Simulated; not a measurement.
SnTe: computed property card

SnTe:
```
CELL_PARAMETERS angstrom
      2.26319     1.30665     3.74726
     -2.26319     1.30665     3.74726
      0.00000    -2.61331     3.74726
ATOMIC_POSITIONS crystal
  Sn 0.24178 0.24178 0.24178
  Te 0.75822 0.75822 0.75822
```

Space group R3m (No. 160); conventional cell a = 4.5264 Å, b = 4.5264 Å, c = 11.2418 Å, α = 90.00°, β = 90.00°, γ = 120.00°.

Method: DFT-PBE with PAW potentials. Geometry: relaxed at this level of theory. Other levels are named where they apply.

Cell and energy:

- Volume per atom: 33.24 Å³
- Density: 6.15 g/cm³
- Formation energy from the elements (no fitted shifts): -0.29 eV/atom

Electronic structure:

- Band gap: 0.26 eV (smallest direct gap 0.26 eV)
- Valence-band maximum: at L
- Conduction-band minimum: on the H0–L line, 97 % of the way from H0 (k = -0.008, 0.008, -0.500 in fractions of the reciprocal vectors) (6 equivalent valleys)
- Electron effective mass: 0.14, 0.14, 0.84 mₑ (principal values)
- Hole effective mass: 0.061, 0.088, 0.16 mₑ (principal values)

Mechanics:

* **Bulk modulus (Birch–Murnaghan fit)**: 299 kbar
* **Pressure derivative B′**: 8.3

The cell is a constructed one: a structure type filled with these elements; neither database checked (COD, Materials Project) lists it. It is not the phase usual at ambient conditions (space group No. 225). The PBE relaxation kept the symmetry of its start; its stability against distortions is not shown here. The references are the lowest solids computed at this level, not always the standard phases. Spin–orbit coupling is left out wherever it is not named.

Potentials: the later of the program's two PAW sets.
